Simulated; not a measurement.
Computed with DFT PBE, scalar-relativistic, plane waves, PAW. All cells share a 420 eV cutoff and Γ-centred k meshes spaced at most 0.3 Å⁻¹ (0.19 for metals, 2π included).

Temperature and zero-point effects are left out. The comparison covers the computed candidates alone. The k mesh leaves about 4 meV/atom of noise in metals. No run is spin-polarised.

(1) Which is lower for ZnIn, the NaTl (B32) or the nickel arsenide (Zn on Ni sites) structure, and by how much?

(2) Which is lower for ZnIn, the nickel arsenide (Zn on Ni sites) or the rock salt structure, and by how much?

Results:

(1) The nickel arsenide (Zn on Ni sites) structure, by 120 meV/atom. It takes 22.3 Å³/atom against 22.3.

(2) The nickel arsenide (Zn on Ni sites) structure, by 115 meV/atom. It takes 22.3 Å³/atom against 23.6.

Time and hardware: 5 of the runs behind this (PBE cell relaxation) needed 6.5 to 94 s of wall time each (median 60 s), on 1 to 2 threads of various AMD EPYC, Arm Neoverse and Intel Xeon processors. Shared hosts; development build.
